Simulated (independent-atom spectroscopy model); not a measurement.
## X-ray reflectivity of Zr / SrTiO₃

Model calculation of the specular X-ray reflectivity by Parratt recursion with Névot-Croce roughness and Henke factors; no beam divergence or background; θ is the grazing angle of incidence, not 2θ. Photon energy 8047.8 eV; layers from the top.

| layer | density (g/cm³) | thickness (nm) | roughness of its top (nm) |
| --- | --- | --- | --- |
| Zr | 6.05 | 2.6 | 0.41 |
| SrTiO₃ | 5.12 | substrate | 0.5 |

```csv
θ (°),log₁₀ R
0.1,-0.02
0.15,-0.02
0.2,-0.04
0.25,-0.06
0.3,-0.13
0.35,-0.80
0.4,-1.21
0.45,-1.50
0.5,-1.73
0.55,-1.92
0.6,-2.09
0.65,-2.24
0.7,-2.38
0.75,-2.52
0.8,-2.64
0.85,-2.77
0.9,-2.88
0.95,-3.00
1,-3.11
1.05,-3.22
1.1,-3.33
1.15,-3.44
1.2,-3.55
1.25,-3.66
1.3,-3.76
1.35,-3.86
1.4,-3.97
1.45,-4.07
1.5,-4.16
1.55,-4.26
1.6,-4.35
1.65,-4.43
1.7,-4.52
1.75,-4.59
1.8,-4.67
1.85,-4.74
1.9,-4.80
1.95,-4.87
2,-4.93
2.05,-4.99
```

The reflectivity stays below one half from 0.35° on. Away from its ends the grid shows no minima deeper than 0.02 in log₁₀ R, and log₁₀ R is -5.0 at 2.05°.
